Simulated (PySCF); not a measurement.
F4Ge (SMILES [F][Ge]([F])([F])[F]): properties at several levels of theory

**Molecular properties.** Dipole moment: 0.00 D (CAM-B3LYP/def2-TZVP, PySCF) [1]. Dipole moment: 0.00 D (M06-2X/def2-TZVP, PySCF) [2]. Dipole moment: 0.00 D (PBE/def2-TZVP, PySCF) [1]. Highest occupied level: -14.28 eV (CAM-B3LYP/def2-TZVP, PySCF) [1]. Highest occupied level: -14.94 eV (M06-2X/def2-TZVP, PySCF) [2]. Highest occupied level: -10.47 eV (PBE/def2-TZVP, PySCF) [1]. Mean static polarisability: 24.0 bohr³ (CAM-B3LYP/def2-TZVP, PySCF) [1]. Mean static polarisability: 22.8 bohr³ (M06-2X/def2-TZVP, PySCF) [2]. Mean static polarisability: 25.9 bohr³ (PBE/def2-TZVP, PySCF) [1]. Orbital gap: 13.28 eV (CAM-B3LYP/def2-TZVP, PySCF) [1]. Orbital gap: 14.38 eV (M06-2X/def2-TZVP, PySCF) [2]. Orbital gap: 7.33 eV (PBE/def2-TZVP, PySCF) [1].

[1] gas phase, geometry TPSSh-D3(BJ)/def2-SVP. [2] gas phase, geometry PBE0-D3(BJ)/def2-SVP.

Each value carries the errors of the level beside it; levels differ from row to row.
